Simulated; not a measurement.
²⁰⁹Bi NMR of the central transition in Bi2C3N6

Cell: a computed structure from the Materials Project (it need not be an observed phase) whose atoms were relaxed with PBE, the cell held.

Space group R-3c:H (No. 167); a = 6.8367, c = 29.9099 Å, γ = 120.00°.

| site | Wyckoff | site symmetry | x | y | z |
| --- | --- | --- | --- | --- | --- |
| Bi | 12c | 3. | 0.0000 | 0.0000 | 0.8378 |
| C | 18e | .2 | 0.6175 | 0.9508 | 0.9167 |
| N | 36f | 1 | 0.6480 | 0.9163 | 0.8775 |

One atom of each set is listed; the run and its k-mesh use a cell of 22 atoms with edges of 10.72, 10.72, 10.72 Å.

Method: Kohn–Sham DFT, PBE, plane waves and PAW, scalar-relativistic, 420 eV cutoff, Γ-centred 5×5×5 k-points, Fermi–Dirac smearing 0.02 eV.

²⁰⁹Bi has I = 9/2 and Q = -516.0 mb (Pyykkö 2018); at 18.8 T its Larmor frequency is ν₀ = 130.9 MHz (from the bare nuclear moment; shielding lowers the observed one by a per cent or two). Only the quadrupole interaction is simulated: positions count from each site's isotropic chemical shift, and shift anisotropy, dipolar and J coupling are left out.

(1) What does the ²⁰⁹Bi spectrum (static powder) show for each site?

## Answers

(1) 

```json
{"site": "Bi", "first shell": "6 N at 2.45–2.48 Å", "C_Q (MHz)": "136", "η": "0.00", "P_Q (MHz)": "136", "δ_QIS (ppm)": "-1498", "breadth (kHz)": "1021"}
```

δ_QIS = −(ν_Q²/30ν₀²)[I(I+1) − 3/4](1 + η²/3) × 10⁶ ppm with ν_Q = 3|C_Q|/[2I(2I−1)]; it falls as 1/B₀² in ppm, and the breadth as 1/B₀ in kHz.

An axis of threefold or higher order runs through Bi, so V_zz lies along it and η is zero.

Spin–orbit coupling is left out, which by the program's warning shifts gradients at and beside heavy atoms such as Bi by some per cent, and by up to a factor of two. Newer work puts Q(²⁰⁹Bi) near −420 mb, which would lower these couplings by about a fifth.

The run behind this (22 atoms in its input) took 2.1 min of wall time on 2 threads of Intel Xeon at 2.5 GHz (Skylake/Cascade Lake), with a peak memory of 1.2 GiB. Command: `dft run input.yaml --threads 2 --pin off --max-ram 5120MiB --backend cpu --events-out ev --progress --plain --runs-dir out`. The host was shared, so the time is rough. The program was a development build.
